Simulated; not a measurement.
The relaxed structure here is a generated cell of BN: the first start was made by placing the elements on the sites of a structure type, and the end was not matched to a known phase here, so it may be hypothetical. Known forms of BN include space group No. 186, 194, 216.

The end point of a relaxation of BN. Space group P4₂/mcm (No. 132). These are PBEsol (plane waves to 420 eV, PAW, scalar-relativistic) values and carry that method's errors.

```cif
data_B4N4
_chemical_formula_sum 'B4 N4'
_space_group_name_H-M_alt 'P42/mcm'
_space_group_IT_number 132
_space_group_name_Hall '-P 4c 2c'
_cell_length_a 3.57392
_cell_length_b 3.57392
_cell_length_c 4.34047
_cell_angle_alpha 90.000
_cell_angle_beta 90.000
_cell_angle_gamma 90.000
loop_
_atom_site_label
_atom_site_type_symbol
_atom_site_symmetry_multiplicity
_atom_site_Wyckoff_symbol
_atom_site_fract_x
_atom_site_fract_y
_atom_site_fract_z
_atom_site_occupancy
B1 B 2 a 0.00000 0.00000 0.00000 1
B2 B 2 d 0.50000 0.50000 0.25000 1
N1 N 4 i 0.27316 0.27316 0.00000 1
```

```json
{
 "volume_per_atom": "6.93 Å³",
 "band_gap": "no gap (metallic)",
 "Density of states at the Fermi level": "about 0.12 states/eV/atom (0.05 eV Fermi–Dirac broadening, 13×13×11 k-mesh)",
 "shortest_distances": "B–N 1.38 Å; B–B 2.17 Å; N–N 2.29 Å",
 "k-mesh": "13×13×11"
}
```

Band energies at high-symmetry points (eV from the Fermi level; labels of this space group; no spin-orbit coupling), from −5 eV up to 4.5 eV:

```csv
point,energies
Γ,-2.76 -2.64 -1.45 -1.45 -1.27 0.12 0.12 4.31
X,-4.81 -4.39 -3.70 -3.49 -2.98 -2.62 0.49
M,0.13 0.61 1.62
Z,-4.23 -4.23 -1.83 -1.83 1.96 1.96 2.63 2.63
R,-3.48 -3.48 -2.59 -2.59 2.61 2.61
A,-2.99 -2.99 0.38 0.38 0.80 0.80
```

The calculation was run without spin polarisation, so it says nothing on whether this cell would be magnetic.

The run could not lose the symmetry of its start, so the end can be a saddle point.

It was reached from a disturbed copy of a P4₂/mmc (No. 131) cell, against which it lies -0.65 eV/atom.
